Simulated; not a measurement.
Here is the system:

TiO2:
```cif
data_O4Ti2
_chemical_formula_sum 'Ti2 O4'
_space_group_name_H-M_alt 'P 1'
_space_group_IT_number 1
_cell_length_a 4.64324
_cell_length_b 4.64324
_cell_length_c 2.96392
_cell_angle_alpha 90.000
_cell_angle_beta 90.000
_cell_angle_gamma 90.000
loop_
_space_group_symop_operation_xyz
  'x, y, z'
loop_
_atom_site_label
_atom_site_type_symbol
_atom_site_fract_x
_atom_site_fract_y
_atom_site_fract_z
_atom_site_occupancy
Ti1 Ti 0.00000 0.00000 0.00000 1
Ti2 Ti 0.50000 0.50000 0.50000 1
O1 O 0.30513 0.30513 0.00000 1
O2 O 0.19487 0.80513 0.50000 1
O3 O 0.69487 0.69487 0.00000 1
O4 O 0.80513 0.19487 0.50000 1
```

This is the PBE-relaxed structure.

Task: All from the unnamed program at the PBE level (PAW), unless another level is named. Give the Born charges (a third of the trace).

Result: Ti +6.72, O -3.36 e.

Task: What about the Bader charges?

Result: Ti +2.28, O -1.14 e.

Task: Next, the electronic dielectric constant ε∞ (DFPT)?

Result: 7.32 (xx = yy), 8.90 (zz).

Space group P4_2/mnm (rutile). The cell was relaxed with PBE under the symmetry of its start. At this level the phase is dynamically unstable (imaginary phonons). No spin polarisation was allowed.

Potentials: the later of the program's two PAW sets.
